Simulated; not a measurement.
A: CdGeAs$_{2}$ (chalcopyrite), a = 5.9812 Å, b = 5.9812 Å, c = 11.2983 Å, α = 90.00°, β = 90.00°, γ = 90.00°
B: NiSi (MnP type, space group Pnma), a = 5.1189 Å, b = 3.3423 Å, c = 5.5634 Å, α = β = γ = 90.00°
C: Te (trigonal-Te type, space group P3_121), a = 4.6241 Å, b = 4.6241 Å, c = 5.9034 Å, α = 90.00°, β = 90.00°, γ = 120.00°
D: Zn (hcp, Mg type), a = 2.647 Å, b = 2.647 Å, c = 4.679 Å, α = 90.00°, β = 90.00°, γ = 120.00°

Scan: energy against volume (even scaling of the relaxed cell, symmetry kept). One method and one kind of scan serve all of them; meshes and ranges differ. All were relaxed with their symmetry unable to fall. NiSi is run without spin polarisation. Relaxed CdGeAs2 has the space group of a phase filed in the COD or a table of measured cells, and wasn't matched to it further. Spin-orbit coupling is left out.

**Question.** Put the candidates in order of bulk modulus at fixed cell shape (fitted), highest first, for r2SCAN (plane waves to 500 eV, PAW, scalar-relativistic).

**Answer.** B (181 GPa), D (93.0 GPa), A (61.3 GPa), C (19.8 GPa)

(A scan under strain: stresses follow from slopes of the energy per volume, elastic moduli from its curvatures.)
